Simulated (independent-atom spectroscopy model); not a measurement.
X-ray reflectivity of NbN / Sn / W / Al₂O₃

Calculated: specular X-ray reflectivity by Parratt recursion with Névot-Croce roughness and Henke factors; no beam divergence or background; θ is the grazing angle of incidence, not 2θ. Photon energy 8047.8 eV; layers from the top.

```
layer  density (g/cm³)  thickness (nm)  roughness of its top (nm)
  NbN              7.8            3.32                       0.55
   Sn             6.62            10.2                       0.92
    W            17.07            5.99                       0.25
Al₂O₃             3.95       substrate                       0.25
```

(θ (°), log₁₀ R): (0.100, -0.02), (0.150, -0.03), (0.200, -0.04), (0.250, -0.06), (0.300, -0.09), (0.350, -0.19), (0.400, -0.80), (0.450, -0.72), (0.500, -0.44), (0.550, -0.69), (0.600, -1.40), (0.650, -1.26), (0.700, -1.15), (0.750, -1.45), (0.800, -2.34), (0.850, -3.24), (0.900, -2.65), (0.950, -3.47), (1.000, -2.96), (1.050, -2.32), (1.100, -2.25), (1.150, -2.50), (1.200, -2.85), (1.250, -2.70), (1.300, -2.56), (1.350, -2.70), (1.400, -3.18), (1.450, -4.11), (1.500, -3.91), (1.550, -3.94), (1.600, -5.23), (1.650, -3.97), (1.700, -3.46), (1.750, -3.39), (1.800, -3.55), (1.850, -3.67), (1.900, -3.51), (1.950, -3.41), (2.000, -3.51), (2.050, -3.81)

The reflectivity stays below one half from 0.4° on. Away from its ends the grid shows 8 minima deeper than 0.02 in log₁₀ R, and log₁₀ R is -3.8 at 2.05°.
